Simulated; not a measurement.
BAs (CsCl type, Pm-3m) under volume change, DFT-PBEsol with PAW potentials, scaled uniformly.

```json
[
 {"V (Å³/atom)": "11.131", "E − E(relaxed) (meV/atom)": "?", "P (GPa)": "?"},
 {"V (Å³/atom)": "11.498", "E − E(relaxed) (meV/atom)": "17.3", "P (GPa)": "8.04"},
 {"V (Å³/atom)": "11.865", "E − E(relaxed) (meV/atom)": "?", "P (GPa)": "?"},
 {"V (Å³/atom)": "12.231", "E − E(relaxed) (meV/atom)": "0.0", "P (GPa)": "0.00"},
 {"V (Å³/atom)": "12.598", "E − E(relaxed) (meV/atom)": "3.8", "P (GPa)": "-3.23"},
 {"V (Å³/atom)": "12.965", "E − E(relaxed) (meV/atom)": "14.4", "P (GPa)": "-5.98"},
 {"V (Å³/atom)": "13.332", "E − E(relaxed) (meV/atom)": "30.9", "P (GPa)": "-8.35"}
]
```

Q: What belongs in the gaps?

A: 
- 11.865, E − E(relaxed) (meV/atom): 4.0
- 11.865, P (GPa): 3.64
- 11.131, E − E(relaxed) (meV/atom): 41.2
- 11.131, P (GPa): 12.96

Q: What does a third-order Birch–Murnaghan fit give for V₀, B₀ and B′?

A: V₀ = 12.23 Å³/atom, B₀ = 115 GPa, B′ = 3.9.

The start of the workflow was typed in or built on a structure type; neither database checked (COD, Materials Project) lists it. It is not the phase usual at ambient conditions (space group No. 216). The cell was relaxed with PBEsol under the symmetry of its start. At this level the phase is dynamically unstable (imaginary phonons). The volume moved by 26 % from the start of the relaxation. Its formation energy is positive at this level, so the cell may be metastable or incomplete. Spin–orbit coupling is left out wherever it is not named.

Potentials: the earlier of the program's two PAW sets. The files were generated under PBE; for other functionals the program regenerates the frozen cores, and for LDA and PBEsol the local potential too.
